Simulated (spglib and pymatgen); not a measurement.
Space group P-3m1 (No. 164); a = 3.560 Å, b = 3.560 Å, c = 24.811 Å, α = 90.00°, β = 90.00°, γ = 120.00°

```tsv
atom	site	symmetry	x	y	z
Te	2d	3m.	0.3333	0.6667	0.0794
Te	2d	3m.	0.3333	0.6667	0.2236
Mo	2d	3m.	0.6667	0.3333	0.1515
```

Question: Decompose the zone-centre vibrations into irreducible representations and say which are IR or Raman active.

Answer: Point group -3m, 6 atoms in the primitive cell, 18 modes. Γ = 3A1g + 3Eg + 3A2u + 3Eu. Acoustic: A2u + Eu. IR active: 2A2u + 2Eu. Raman active: 3A1g + 3Eg. Silent: none. (Labels as in phonopy's character tables, standard setting.)

The structure is the DFT-relaxed one (GGA, GGA+U or r2SCAN) of Materials Project entry mp-1023938. Analysis: spglib and pymatgen, 0.01 Å.
